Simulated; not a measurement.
**TiC: computed property card**

TiC (CsCl type, Pm-3m), a = b = c = 2.7110 Å, α = β = γ = 90.00°.

Space group Pm-3m (No. 221), CsCl type; conventional cell a = 2.711 Å, b = 2.711 Å, c = 2.711 Å, α = 90.00°, β = 90.00°, γ = 90.00°.

Method: the unnamed program at the PBE level (PAW). The cell and atoms are relaxed at this level. Other levels are named where they apply.

Cell and energy:

| Item | Value |
|---|---|
| Volume per atom | 9.96 Å³ |
| Density | 4.99 g/cm³ |
| Formation energy from the elements (no fitted shifts) | 0.35 eV/atom |

Electronic structure:

| Property | Result |
|---|---|
| Electronic character | metallic (no gap) |
| Density of states at the Fermi level | 1.8 states/eV per atom (mean over ±0.08 eV) |

Mechanics:

| Quantity | Result |
|---|---|
| Bulk modulus (Birch–Murnaghan fit) | 219 GPa |
| Pressure derivative B′ | 3.9 |

A made-up cell: these elements were put on the sites of a structure type; neither database checked (COD, Materials Project) lists it. It is not the phase usual at ambient conditions (space group No. 225). Symmetry was held in the PBE relaxation; whether a distortion lowers the energy is not shown. The run is not spin-polarised. The references are the lowest solids computed at this level, not always the standard phases.

Potentials: the earlier of the program's two PAW sets.
